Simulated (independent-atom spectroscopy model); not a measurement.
## X-ray reflectivity of AlAs / SiO₂

Simulated: specular X-ray reflectivity by Parratt recursion with Névot-Croce roughness and Henke factors; no beam divergence or background; θ is the grazing angle of incidence, not 2θ. Photon energy 8047.8 eV; layers from the top.

```csv
layer,density (g/cm³),thickness (nm),roughness of its top (nm)
AlAs,3.58,3.1,0.31
SiO₂,2.2,substrate,0.51
```

(θ (°), log₁₀ R): (0.100, -0.01), (0.150, -0.02), (0.200, -0.04), (0.250, -0.84), (0.300, -1.27), (0.350, -1.55), (0.400, -1.78), (0.450, -1.96), (0.500, -2.13), (0.550, -2.28), (0.600, -2.42), (0.650, -2.56), (0.700, -2.69), (0.750, -2.82), (0.800, -2.95), (0.850, -3.08), (0.900, -3.22), (0.950, -3.35), (1.000, -3.49), (1.050, -3.62), (1.100, -3.76), (1.150, -3.90), (1.200, -4.03), (1.250, -4.16), (1.300, -4.29), (1.350, -4.40), (1.400, -4.49), (1.450, -4.57), (1.500, -4.63), (1.550, -4.68), (1.600, -4.71), (1.650, -4.74), (1.700, -4.77), (1.750, -4.80), (1.800, -4.83), (1.850, -4.86), (1.900, -4.90), (1.950, -4.94), (2.000, -4.98), (2.050, -5.03)

The reflectivity stays below one half from 0.25° on. Away from its ends the grid shows no minima deeper than 0.02 in log₁₀ R, and log₁₀ R is -5.0 at 2.05°.
